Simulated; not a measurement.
The relaxed structure here is a generated cell of GaAs: the first start was made by placing the elements on the sites of a structure type, and the end was not matched to a known phase here, so it may be hypothetical. Known forms of GaAs include space group No. 216.

The end point of a relaxation of GaAs. Method: PBE (plane waves to 420 eV, PAW, scalar-relativistic).

```
CELL_PARAMETERS angstrom
      0.00000     2.69594     2.69594
      2.69594     0.00000     2.69594
      2.69594     2.69594     0.00000
ATOMIC_POSITIONS crystal
  As 0.50000 0.50000 0.50000
  Ga 0.00000 0.00000 0.00000
```

**Question.** Find the space group and the Wyckoff positions (tolerance 0.01 Å).

**Answer.** Space group Fm-3m (No. 225); a = b = c = 5.3919 Å, α = β = γ = 90.00°

```
atom  site  symmetry       x       y       z
----  ----  --------  ------  ------  ------
As      4b      m-3m  0.5000  0.5000  0.5000
Ga      4a      m-3m  0.0000  0.0000  0.0000
```

This is the rock salt type.

**Question.** Give the shortest distances between elements (the closest pairs, up to four, under 3.6 Å).

**Answer.** As–Ga 2.70 Å.

| Property | Value |
|---|---|
| Volume per atom | 19.59 Å³ |
| Density | 6.13 g/cm³ |
| Band gap | no gap (metallic) |
| Density of states at the Fermi level | about 0.62 states/eV/atom (0.05 eV Fermi–Dirac broadening, 15×15×15 k-mesh) |

No spin polarisation in the result.

The run could not lose the symmetry of its start: the end is stationary, and may be a saddle point rather than a minimum.
